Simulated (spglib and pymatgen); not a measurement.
```
CELL_PARAMETERS angstrom
      4.50530     0.00000     0.00000
     -2.25265     3.90170     0.00000
      0.00000     0.00000     5.45079
ATOMIC_POSITIONS crystal
  Ti 0.66667 0.33333 0.25000
  Ti 0.33333 0.66667 0.75000
  Ti 0.00000 0.00000 0.00000
  Ti 0.00000 0.00000 0.50000
  Ga 0.66667 0.33333 0.75000
  Ga 0.33333 0.66667 0.25000
```

### Question
Give the reciprocal lattice vectors (with 2π) and the volume of the Brillouin zone.

### Answer
rows in 1/Å:
```
1.3946  0.8052  0.0000
0.0000  1.6104  0.0000
0.0000  0.0000  1.1527
```

Zone volume 2.589 Å⁻³.

### Question
How many irreducible k-points remain of a Γ-centred 6×6×4 mesh, with time reversal?

### Answer
21 of 144.

The structure is the DFT-relaxed one (GGA, GGA+U or r2SCAN) of Materials Project entry mp-30671. Worked out with spglib and pymatgen to 0.01 Å.
